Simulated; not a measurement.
ZrS2:
```cif
data_S2Zr
_chemical_formula_sum 'Zr1 S2'
_space_group_name_H-M_alt 'P 1'
_space_group_IT_number 1
_cell_length_a 3.63504
_cell_length_b 3.63504
_cell_length_c 5.71961
_cell_angle_alpha 90.000
_cell_angle_beta 90.000
_cell_angle_gamma 120.000
loop_
_space_group_symop_operation_xyz
  'x, y, z'
loop_
_atom_site_label
_atom_site_type_symbol
_atom_site_fract_x
_atom_site_fract_y
_atom_site_fract_z
_atom_site_occupancy
Zr1 Zr 0.00000 0.00000 0.00000 1
S1 S 0.66667 0.33333 0.74470 1
S2 S 0.33333 0.66667 0.25530 1
```

Relaxed with PBE+D3(BJ).

Task: Decompose the optical modes at the zone centre into irreducible representations, and say which are infrared and Raman allowed.

Result: Point group -3m: Γ_opt = A1g + A2u + Eg + Eu. Infrared: A2u, Eu. Raman: A1g, Eg.

Task: Assign frequencies (DFPT, DFT-PBE+D3(BJ) with PAW potentials; without the LO–TO term).

Result: Eu 157, Eg 250, A1g 321, A2u 323 cm⁻¹.

Space group P-3m1 (CdI2 type). Symmetry was held in the PBE+D3(BJ) relaxation; phonons on a q-mesh show no instability. The run is not spin-polarised.

Potentials: the later of the program's two PAW sets.
